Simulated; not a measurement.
The relaxed structure here is a generated cell of TiAl: the first start was made by placing the elements on the sites of a structure type, and the end was not matched to a known phase here, so it may be hypothetical. Known forms of TiAl include space group No. 123.

One stationary structure of TiAl. Space group Fd-3m (No. 227), AFLOW prototype AB_cF16_227_a_b (B32, as in NaTl). Method: PBEsol (plane waves to 420 eV, PAW, scalar-relativistic).

```cif
data_Al2Ti2
_chemical_formula_sum 'Al2 Ti2'
_space_group_name_H-M_alt 'P 1'
_space_group_IT_number 1
_cell_length_a 4.46783
_cell_length_b 4.46783
_cell_length_c 4.46783
_cell_angle_alpha 60.000
_cell_angle_beta 60.000
_cell_angle_gamma 60.000
loop_
_space_group_symop_operation_xyz
  'x, y, z'
loop_
_atom_site_label
_atom_site_type_symbol
_atom_site_fract_x
_atom_site_fract_y
_atom_site_fract_z
_atom_site_occupancy
Al1 Al 0.25000 0.25000 0.25000 1
Al2 Al 0.00000 0.00000 0.00000 1
Ti1 Ti 0.50000 0.50000 0.50000 1
Ti2 Ti 0.75000 0.75000 0.75000 1
```

For TiAl, the volume per atom comes out as 15.77 Å³. The band gap is zero (metallic) and the density of states at the Fermi level comes out as about 1.5 states/eV/atom (0.05 eV Fermi–Dirac broadening, 13×13×13 k-mesh). The shortest distances is Al–Ti 2.74 Å; Ti–Ti 2.74 Å; Al–Al 2.74 Å and the k-mesh comes out as 13×13×13.

No spin polarisation in the result. A magnetic state may lie lower.

The run could not lose the symmetry of its start: the end is stationary, and may be a saddle point rather than a minimum.

All atoms sit on sites fixed by symmetry, so only the cell could relax.
